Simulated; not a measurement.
An input:

Input:
```yaml
crystal:
  lattice:
    - [0.0, 2.6037357024, 2.6037357024]
    - [2.6037357024, 0.0, 2.6037357024]
    - [2.6037357024, 2.6037357024, 0.0]
  atoms:
    - { symbol: Cu, position: [0.0, 0.0, 0.0] }
    - { symbol: Cl, position: [0.75, 0.75, 0.75] }
kpoints:
  mp_grid: { grid: [9, 9, 9] }
  band_path:
    path:
      - [[0.0, 0.0, 0.0], [0.5, 0.0, 0.5], [0.625, 0.25, 0.625]]  # Γ-X-U
      - [[0.375, 0.375, 0.75], [0.0, 0.0, 0.0], [0.5, 0.5, 0.5], [0.5, 0.25, 0.75], [0.5, 0.0, 0.5]]  # K-Γ-L-W-X
      - [VBM, CBM]
    npoints: 18
basis: { xc_grid: 2 }
hamiltonian:
  xc: lda
  pseudopotentials: { paw: { folder: ./paw }, kind: paw }
scf:
  n_extra_bands: 8
  convergence: { dr2_threshold: 0.0000000001 }
  occupations: { method: fixed }
checkpoint: { write: static.run }
output:
  forces: true
  stress: true
  eigenvalues: true
  cutoff_correction: 700 eV
  dos:
    e_range: [-15.0, 12.0]
    de: 0.05
    nscf_kmesh: { grid: [14, 14, 14] }
    projected: { site_lists: { cell: [Cl, Cu] } }
```

Problem. How many symmetry operations and irreducible k-points will the run report?

Solution. 24 operations, 35 of 729 k-points.

Problem. With a cutoff of 420 eV, how many plane waves at Γ?

Solution. 701.

It took about 22 core-seconds (a rough figure) on shared server cores.

Space group F-43m (zinc blende). The LDA relaxation kept the symmetry of its start; phonons on a q-mesh show no instability. The run is not spin-polarised.

Potentials: the earlier of the program's two PAW sets. The files were generated under PBE; for other functionals the program regenerates the frozen cores, and for LDA and PBEsol the local potential too.

The program is a plane-wave DFT code.
